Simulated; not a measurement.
**Magnetic orders of MnRh**

Computed with an electronic-structure code, DFT PBE, scalar-relativistic, plane waves, PAW.

```cif
data_structure
_symmetry_space_group_name_H-M 'P 1'
_symmetry_Int_Tables_number 1
_cell_length_a 2.7789
_cell_length_b 2.7789
_cell_length_c 3.5600
_cell_angle_alpha 90.000
_cell_angle_beta 90.000
_cell_angle_gamma 90.000
_cell_volume 27.49
loop_
_atom_site_label
_atom_site_type_symbol
_atom_site_fract_x
_atom_site_fract_y
_atom_site_fract_z
_atom_site_occupancy
Mn1 Mn 0.00000 0.00000 0.00000 1
Rh1 Rh 0.50000 0.50000 0.50000 1
```

| Property | Result |
| --- | --- |
| plane-wave cutoff | 420 eV |
| Γ-centred k-mesh | 16×16×12 |
| occupation rule | Gaussian smearing, 0.1 eV |
| list of starting moments (μB, in atom order) | 4 0 |
| check for lower electronic states after the SCF | off |

Each order was relaxed in cell and atoms. Site moments are spin moments in atom-centred spheres that scale with the neighbour distance. The states are those that the runs reached from these starts; a lower one can exist. No antiferromagnetic start is among these.

```
        start ends energy above lowest (meV/atom) site moments (μB) gap on mesh (eV) volume (Å³/atom)
      no spin non-magnetic                             195      none over 0.05             metal             12.46
ferromagnetic ferromagnetic                            0.00  Mn +3.46, Rh +0.54             metal             13.94
```

Of two timed runs behind this (PBE cell relaxation; inputs of 2 atoms), the shorter took 49 s of wall time and the longer 4.1 min, on 2 threads (processor not recorded). The program was a development build.
